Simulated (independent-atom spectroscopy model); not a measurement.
Calculated: angle-resolved photoelectron peak ratio of a uniform film on a substrate, with effective attenuation lengths from TPP-2M inelastic mean free paths (nominal band gaps) corrected for elastic scattering by the single-scattering albedo, Dirac-Hartree-Slater cross sections, magic-angle geometry in the dipole approximation. Angles are from the surface normal. Film MgO (3.53 g/cm³) on Si (2.33 g/cm³), photon energy 1486.7 eV, peaks Mg 1s (film) and Si 2s (substrate).

Attenuation lengths: 0.548 nm for the film peak in the film, 2.72 nm for the substrate peak in the film and 2.75 nm in the substrate.

Question: The model is R = R∞·[1 − exp(−d/(L_f cos θ))]/exp(−d/(L_s cos θ)), with L_f and L_s the lengths of the film and substrate peaks in the film, and R∞ = 2.522 the ratio of the two bulk signals. How thick is the film?

```tsv
emission angle (°)	film/substrate ratio
0	1.61
10	1.63
20	1.69
30	1.80
40	1.99
45	2.11
50	2.27
55	2.47
```

Answer: d = 0.43 nm. At normal emission 1 − exp(−d/L_f) = 0.544 and exp(−d/L_s) = 0.854, which gives R ≈ 1.61.
